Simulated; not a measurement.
ZrRh₃ (I4/mmm) was relaxed and computed twice (plane waves, PAW), once with PBEsol and once with r²SCAN.

```
                                                                                             run 1                                               run 2
--------------------  ----------------------------------------------------------------------------  --------------------------------------------------
cell                  a = 3.9348 Å, b = 3.9348 Å, c = 7.7605 Å, α = 90.00°, β = 90.00°, γ = 90.00°  a = b = 3.9630 Å, c = 7.8005 Å, α = β = γ = 90.00°
ΔH_f (eV/atom)                                                                               -0.56                                               -0.60
B₀ by P(V) fit (GPa)                                                                           230                                                 221
```

Q: Which run used which functional?

A: Run 1 is PBEsol, run 2 is r²SCAN.

Constructed cells (a structure type filled with these elements, in neither database checked): ZrRh3, I4/mmm (Rh on 2b, Rh on 4d, Zr on 2a). All cells were relaxed under the symmetry of their starts (and spin orders); stability against distortions was not tested throughout. Rows with no word on spin ran without spin polarisation. Scalar-relativistic: spin–orbit coupling is off unless named, which matters more the heavier the elements.

Potentials: the earlier of the program's two PAW sets. The files were generated under PBE; for other functionals the program regenerates the frozen cores, and for LDA and PBEsol the local potential too.

The program is a plane-wave DFT code.

Formation energies count from the lowest solids of the elements computed at the same level, not from gases.
